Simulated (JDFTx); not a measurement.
Ta2C(0001) slab cut from bulk Ta2C (space group P-3m1, indices of the conventional cell, lattice of the Materials Project entry mp-7088, not re-optimised): 5 atoms in 5 planes, a 1x1 cell of 8.40 Å² (|a| = 3.115, |b| = 3.115 Å), 7.3 Å between the outermost planes, Ta outermost, slab composition Ta4C, cell height 23.4 Å, 8×8×1 k mesh, Fermi smearing 0.01 Ha, no spin polarisation. Whether this polymorph is the ambient one wasn't checked. Neither spin polarisation nor a larger cell was tried.

Profiles through the double layer of this slab, charged, in CANDLE, water, 2 M NaF; PBE, GBRV ultrasoft potentials, plane waves to 20/100 Ha, JDFTx (a modified build). z is the height above the outermost atoms, φ the plane-averaged electrostatic potential energy of an electron (zero in the bulk liquid), ρ_b the bound charge of solvent and ions, s the cavity shape function (0 in the solid, 1 in the liquid).

```tsv
z (Å)	n (e/Å³)	s	φ (eV)	ρ_b (10⁻³ e/Å³)
1.03	0.1375	0.00	-3.869	-0.04
1.50	0.0375	0.00	-2.508	-4.05
1.96	0.0095	0.01	-0.672	-24.99
2.43	0.0021	0.13	-0.178	-8.36
2.90	0.0004	0.41	-0.103	-0.71
3.37	0.0001	0.71	-0.074	-0.22
3.84	0.0000	0.95	-0.057	-0.10
4.30	0.0000	1.00	-0.046	-0.05
4.77	0.0000	1.00	-0.037	-0.04
5.24	0.0000	1.00	-0.030	-0.04
5.71	0.0000	1.00	-0.024	-0.03
6.18	0.0000	1.00	-0.019	-0.02
6.64	0.0000	1.00	-0.015	-0.02
7.11	0.0000	1.00	-0.012	-0.01
7.58	0.0000	1.00	-0.010	-0.01
```

Problem. Is the electrode positively or negatively charged, and roughly by how much?

Solution. Positively: σ = 28.9 μC/cm² per face. The liquid's bound charge is of the opposite sign overall, and far from the surface φ decays with the screening length (2.1 Å).
